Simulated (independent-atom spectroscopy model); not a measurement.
## Electron backscattering and penetration of V₂Bi₄O₁₁

Material: V₂Bi₄O₁₁, density 7.768 g/cm³ (from a DFT-relaxed cell). Monte Carlo simulation with 6000 electron tracks, free-atom Dirac elastic cross sections and the Joy-Luo stopping power; no straggling, secondaries or channelling.

Beam tilt 0° from the normal.

| beam (keV) | backscatter coefficient | mean exit energy / beam energy | depth holding 99 % of tracks (nm) | median deposition depth (nm) | radius holding 90 % of exits (nm) |
| --- | --- | --- | --- | --- | --- |
| 3 | 0.37 | 0.71 | 75 | 22 | 34 |
| 5 | 0.37 | 0.73 | 150 | 45 | 71 |
| 50 | 0.44 | 0.76 | 5400 | 1600 | 2900 |

Run: 1.7 s of CPU time on 1 thread of Intel(R) Xeon(R) Processor @ 2.60GHz (shared host), peak memory 0.87 GiB.
